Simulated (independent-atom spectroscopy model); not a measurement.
ZnGaFeO₄: X-ray fluorescence

Material: ZnGaFeO₄, density 5.515 g/cm³ (from a DFT-relaxed cell). Calculated with the Sherman equation for a thick sample under monochromatic light: primary fluorescence only, ideal detector. Only a fixed set of main lines is modelled (Kα, Kβ; from Sc Lℓ, Lη, Lα, Lβ1-4,6,15, Lγ1-3; from Gd Mα and Mβ, which are rough), and Siegbahn partners within 80 eV are merged at their weighted mean. Lines under 1 keV or 0.3 % are left out.

Conditions: 12 keV photons, incidence 90°, take-off 30° from the surface.

| energy (keV) | assignment | relative intensity | depth (μm) |
| --- | --- | --- | --- |
| 6.400 | Fe Kα1,2 | 35.2 | 6.9 |
| 7.058 | Fe Kβ1,3 | 5.5 | 8.0 |
| 8.631 | Zn Kα1,2 | 76.1 | 6.7 |
| 9.243 | Ga Kα1,2 | 100.0 | 7.5 |
| 9.572 | Zn Kβ1,3 | 12.3 | 7.9 |
| 10.263 | Ga Kβ1,3 | 11.2 | 5.9 |

The depth is the 1/e sampling depth of each line in this geometry.

No peak is listed for O: its lines are not excited, lie outside the range or fall under the cut.
